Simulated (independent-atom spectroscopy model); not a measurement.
X-ray reflectivity of Fe / HfO₂ / InP

Model calculation of the specular X-ray reflectivity by Parratt recursion with Névot-Croce roughness and Henke factors; no beam divergence or background; θ is the grazing angle of incidence, not 2θ. Photon energy 8047.8 eV; layers from the top.

```csv
layer,density (g/cm³),thickness (nm),roughness of its top (nm)
Fe,7.78,6.72,0.15
HfO₂,8.7,2.93,0.56
InP,4.81,substrate,0.28
```

(θ (°), log₁₀ R): (0.100, -0.03), (0.150, -0.05), (0.200, -0.07), (0.250, -0.10), (0.300, -0.17), (0.350, -0.32), (0.400, -0.54), (0.450, -0.85), (0.500, -1.26), (0.550, -1.73), (0.600, -2.03), (0.650, -2.03), (0.700, -2.00), (0.750, -2.04), (0.800, -2.18), (0.850, -2.40), (0.900, -2.71), (0.950, -3.04), (1.000, -3.14), (1.050, -3.01), (1.100, -2.89), (1.150, -2.86), (1.200, -2.90), (1.250, -3.03), (1.300, -3.24), (1.350, -3.52), (1.400, -3.79), (1.450, -3.83), (1.500, -3.68), (1.550, -3.56), (1.600, -3.51), (1.650, -3.54), (1.700, -3.65), (1.750, -3.83), (1.800, -4.05), (1.850, -4.24), (1.900, -4.25), (1.950, -4.14), (2.000, -4.04), (2.050, -4.00), (2.100, -4.04), (2.150, -4.14), (2.200, -4.31), (2.250, -4.51), (2.300, -4.66), (2.350, -4.64), (2.400, -4.53), (2.450, -4.43), (2.500, -4.39), (2.550, -4.42), (2.600, -4.51), (2.650, -4.66), (2.700, -4.85), (2.750, -4.99), (2.800, -5.00), (2.850, -4.90), (2.900, -4.81), (2.950, -4.76), (3.000, -4.78), (3.050, -4.85)

The reflectivity stays below one half from 0.35° on. Away from its ends the grid shows 6 minima deeper than 0.02 in log₁₀ R, and log₁₀ R is -4.9 at 3.05°.
